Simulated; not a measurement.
Ga in space group Cmcm (No. 63; Ga on 4c) at seven volumes, PBE+D3(BJ) in a plane-wave PAW code, shape and atoms relaxed at each. One row is withheld.

| V (Å³/atom) | P (GPa) |
|---|---|
| 16.532 | ? |
| 17.077 | 4.27 |
| 17.622 | 2.01 |
| 18.167 | 0.09 |
| 18.712 | -1.42 |
| 19.257 | -2.74 |
| 19.802 | -3.82 |

### Question
Fit the shown pressures and predict the withheld one.

### Answer
P = (3/2)B₀(x^(7/2) − x^(5/2))[1 + (3/4)(B′ − 4)(x − 1)] with x = (V₀/V)^(2/3). Least squares on the six rows gives V₀ = 18.205 Å³/atom, B₀ = 56.5 GPa, B′ = 5.22. At V = 16.532, x = 1.0664 and P = 7.01 GPa. The run itself gave 7.02 GPa.

The workflow started from an entry of the Crystallography Open Database (COD, 248 K), which files this formula under 4 space groups. It is not the phase usual at ambient conditions (space group No. 64). The cell keeps a stress of up to 0.3 GPa. The cell was relaxed with PBE+D3(BJ) under the symmetry of its start; its stability against distortions is not shown here. The pairwise dispersion correction was not fitted to metals.

Potentials: the later of the program's two PAW sets.
